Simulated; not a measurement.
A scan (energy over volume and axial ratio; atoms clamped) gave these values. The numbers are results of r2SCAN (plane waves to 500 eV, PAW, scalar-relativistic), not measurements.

| Item | Value |
|---|---|
| Shear modulus C′ = (C11 − C12)/2 (fit, atoms clamped) | 240 GPa |

Of these crystals, all scanned alike, which one is it?
(A) hypothetical YSi (rock salt)
(B) HfN (rock salt)
(C) Mo (bcc, W type)
(D) CdS (zinc blende)

B, HfN (rock salt). The others have, for the shear modulus C′ = (C11 − C12)/2: YSi 72 GPa, Mo 156 GPa, CdS 9 GPa

All were relaxed with their symmetry unable to fall. HfN is run without spin polarisation. Mo is run without spin polarisation. Spin-orbit coupling is left out. YSi is run without spin polarisation. YSi was placed on the rocksalt prototype; in this space group it isn't among the measured cells at hand, so it is a hypothetical phase, unless it forms under other conditions. With partly filled bands, the response to shear is sensitive to the k mesh, so small differences along c/a are uncertain.

(Under strain, the slope of the energy per volume gives the stress and its curvature an elastic modulus.)
